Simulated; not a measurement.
## SnBiO2: balancing the decomposition

These are results of DFT PBE, scalar-relativistic, plane waves, PAW, not measurements. All cells share a 420 eV cutoff and Γ-centred k meshes spaced at most about 0.3 Å⁻¹ (about 0.25 or finer for metals, 2π included). No spin polarisation.

Formation energies are uncorrected and refer to the elements' standard structures at the same level (O₂ as a molecule). The references include grey tin.

Temperature and zero-point effects are left out. Spin–orbit coupling, which can matter for Bi, is left out.

A trial structure of SnBiO2 (reached from: Tb2CBr type (P6_3/mmc); relaxed: space group P6_3/mmc (No. 194), a = 3.508 Å, c = 13.482 Å) has a formation energy of -0.728 eV/atom. At its composition the lowest mixture among the elements and 15 reference phases computed alike (others may be missing) consists of these:

```tsv
phase	source	ΔE_f (eV/atom)
Bi (solid)	element	0.000
SnO2 (P4_2/mnm)	Materials Project	-1.612
```

Q: Write the balanced decomposition and find its energy per atom, per formula unit and per mole of formula units.

A: Balancing Sn, Bi and O gives SnBiO2 → Bi + SnO2. The left side holds 4 atoms, and the products take 1/4 (Bi) and 3/4 (SnO2) of them. The mixture therefore lies at 1/4 × (0.000) + 3/4 × (-1.612) = -1.209 eV/atom. The reaction energy is -1.209 − (-0.728) = -0.481 eV/atom. Times 4 atoms that is -1.924 eV per SnBiO2, and times 96.485 it is -186 kJ per mole of SnBiO2. Decomposition is downhill, so the trial structure is unstable against this mixture.
